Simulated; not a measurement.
According to DFT-PBEsol with PAW potentials, SiB₂Mo₅ in the tetragonal phase (I4/mcm; Si on 4a, B on 8h, Mo on 4c, Mo on 16l) relaxes to a = 5.999 Å, c = 11.017 Å. Its formation energy from the elements is -0.46 eV/atom, with no fitted shifts.

Electronic character: metallic (no gap). Gap from PBEsol with spin–orbit coupling: none (metallic).

The bulk modulus is 287 GPa. The relaxed-ion elastic constants in GPa are C11 = 497, C12 = 175, C13 = 209, C33 = 420, C44 = 174, C66 = 146. The elastic constants imply a Debye temperature near 592 K.

The first step of the workflow began from a Materials Project structure, measured or hypothetical; the Crystallography Open Database files this formula in space group No. 140, but the cells were not matched. Whether it is the stable phase at ambient conditions was not checked. Symmetry was held in the PBEsol relaxation; its stability against distortions is not shown here. No spin polarisation was allowed. As this level gives no gap, shear constants depend on the k-mesh and smearing (Fermi–Dirac, 0.1 eV here). The references are the lowest solids computed at this level, not always the standard phases. Spin–orbit coupling is left out wherever it is not named.

Potentials: the later of the program's two PAW sets.
